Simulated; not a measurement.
**How far is this TiH3 from the hull?**

All numbers below come from DFT PBE, scalar-relativistic, plane waves, PAW. Settings: cutoff 420 eV, Γ-centred meshes spaced at most about 0.3 Å⁻¹, and about 0.25 Å⁻¹ or finer for metals (2π included), Gaussian smearing. No spin polarisation.

Formation energies are uncorrected and refer to the elements' standard structures at the same level (H₂ as a molecule).

All energies are static (0 K, no zero-point motion). With hydrogen, zero-point motion can shift formation energies by some tens of meV/atom.

The competitors are the elements and 4 reference phases of this chemical system (from databases or known types: Ti4H5, Ti4H7, TiH, TiH2), relaxed at the same level; other known phases may be missing.

The candidate was reached from: random cell.

```
Ti H
1.0
    -1.85924    1.85924    1.85924
     1.85924   -1.85924    1.85924
     1.85924    1.85924   -1.85924
Ti H
1 3
Direct
  0.00000 0.00000 0.00000
  0.00000 0.50000 0.50000
  0.50000 0.00000 0.50000
  0.50000 0.50000 0.00000
```

Task: Is it stable, and against what?

Result: Not stable. Its formation energy is 0.329 eV/atom. The lowest competing mixture at this composition is this:

| phase | space group | source | share of atoms | ΔE_f (eV/atom) |
| --- | --- | --- | --- | --- |
| H₂ gas | - | element | 0.2500 | 0.000 |
| TiH2 | I4/mmm (No. 139) | Materials Project | 0.7500 | -0.494 |

The mixture lies at -0.370 eV/atom, and the candidate lies 0.70 eV/atom above it. The candidate matches no cell in the subsets of the Crystallography Open Database and the Materials Project at hand. Such a cell could exist only far from equilibrium.
